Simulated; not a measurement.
Relaxed SiSe$_{2}$ (SiS2 type, space group Ibam):

```yaml
crystal:
  lattice:
    - [-3.15068, 4.65079, 2.92779]
    - [3.15068, -4.65079, 2.92779]
    - [3.15068, 4.65079, -2.92779]
  atoms:
    - { symbol: Se, position: [0.87171, 0.79484, 0.66655] }
    - { symbol: Se, position: [0.37171, 0.70516, 0.07686] }
    - { symbol: Se, position: [0.62829, 0.29484, 0.92314] }
    - { symbol: Se, position: [0.12829, 0.20516, 0.33345] }
    - { symbol: Si, position: [0.75000, 0.75000, 0.00000] }
    - { symbol: Si, position: [0.25000, 0.25000, 0.00000] }
```

Scan: atom 6 (Si, nearest neighbour Se at 2.289 Å; its periodic images, 5.9 Å or more away, move with it) is displaced along Cartesian [110], direction (0.707, 0.707, 0.000) in Cartesian axes, by s. The other atoms stay.

Computed with PBEsol (plane waves to 420 eV, PAW, scalar-relativistic). k mesh 6×6×6 (Γ-centred), Fermi-Dirac smearing 0.05 eV. Energies are smeared free energies. SiSe2 was relaxed with its symmetry unable to fall. The zero of ΔE is the undisplaced structure.

```json
[
 {"s (Å)": "-0.460", "ΔE (meV/cell)": "1448"},
 {"s (Å)": "-0.368", "ΔE (meV/cell)": "911"},
 {"s (Å)": "-0.276", "ΔE (meV/cell)": "505"},
 {"s (Å)": "-0.184", "ΔE (meV/cell)": "withheld"},
 {"s (Å)": "-0.092", "ΔE (meV/cell)": "55"},
 {"s (Å)": "0.000", "ΔE (meV/cell)": "0"},
 {"s (Å)": "0.092", "ΔE (meV/cell)": "55"},
 {"s (Å)": "0.184", "ΔE (meV/cell)": "withheld"},
 {"s (Å)": "0.276", "ΔE (meV/cell)": "505"},
 {"s (Å)": "0.368", "ΔE (meV/cell)": "911"},
 {"s (Å)": "0.460", "ΔE (meV/cell)": "1448"}
]
```

Question: Fit an even polynomial form (powers 2, 4) to the given rows and predict ΔE at s = 0.184.

Answer: Least squares on the 9 given rows: ΔE = (6514)·s² + (1557)·s⁴, in meV/cell with s in Å; root-mean-square residual 0.2 meV/cell. At 0.184 the fit gives 222 meV/cell; the calculation gives 222 meV/cell, the same to the digits shown. The quadratic term alone would give 221 meV/cell.

(A displaced cell: forces are minus the slopes of the energy, force constants its curvatures, and phonons follow from these.)
